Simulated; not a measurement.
# Structures of LiZrPd2: which is lowest?

Plane-wave DFT with scalar-relativistic PAW potentials, cutoff 420 eV, Γ-centred meshes chosen by cell and gap, Gaussian smearing with energies taken to zero width. Every cell was relaxed (cell and atoms) in a run of its own, within the symmetry of its start. Functional: PBE.

Relaxed structures (starts from databases or built by putting these elements on another compound's sites):
A. R-3m, 4 atoms in the computed cell, a = 3.074 Å, c = 25.222 Å; sites (symmetry × multiplicity) Li -3m × 3, Zr -3m × 3, Pd 3m × 6; start: built
B. P-3m1, 4 atoms in the computed cell, a = 3.271 Å, c = 7.787 Å; sites (symmetry × multiplicity) Li -3m. × 1, Zr -3m. × 1, Pd 3m. × 2; start: built

**Question.** Rank them by energy. Could pressure change the order?

**Answer.**
| structure | group | E − E(lowest) (meV/atom) | V (Å³/atom) | gap on mesh (eV) |
| --- | --- | --- | --- | --- |
| B | P-3m1 | 0.0 | 18.04 | 0.00 |
| A | R-3m | 9.9 | 17.20 | 0.00 |

B is lowest, 10 meV/atom under A. A is denser by 0.83 Å³/atom, so pressure favours it: ΔE/ΔV, with ΔE in eV and 1 eV/Å³ = 160.2 GPa, gives about 1.9 GPa for equal enthalpy if both cells were rigid, a rough figure since the two compress differently. Other structures may lie lower than all of these, and vibrations aren't counted.

Time and hardware: of two timed runs behind this (PBE cell relaxation; inputs of 4 atoms), the shorter took 1.7 min of wall time and the longer 12 min, on one thread of Arm Neoverse V2. Launch command: `dft run input.yaml --threads 1 --pin off --max-ram 2560MiB --backend cpu --events-out ev --progress --plain --runs-dir out`. The hosts were shared, and the program was a development build.
